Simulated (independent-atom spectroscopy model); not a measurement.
Calculated for a thin film: kinematic factor at the mean atomic weight, Rutherford cross section in the laboratory frame with L'Ecuyer screening, area = atoms × cross section. Energy loss, isotope splitting and nuclear resonances are left out, resolution is ideal, and atoms about as light as the ion give no peak. Conditions: 2 MeV ⁴He ions, scattering angle 160°.

Q: Which composition gives this spectrum?

```
energy (keV)  relative intensity
        1536                58.7
        1818               100.0
```

In this model the signal per atom, relative to the largest, is 0.168 for the peak at 1536, 1.00 for the peak at 1818.

A. Dy₂Co₁₇
B. Dy₂Co₇
C. Dy₄Co₃
D. DyCo₂

A: B. Assignments: 1536 Co, 1818 Dy. Intensity over signal per atom gives Co 58.7/0.168 ≈ 350, Dy 100.0/1.00 ≈ 100, in the ratio 7 : 2.
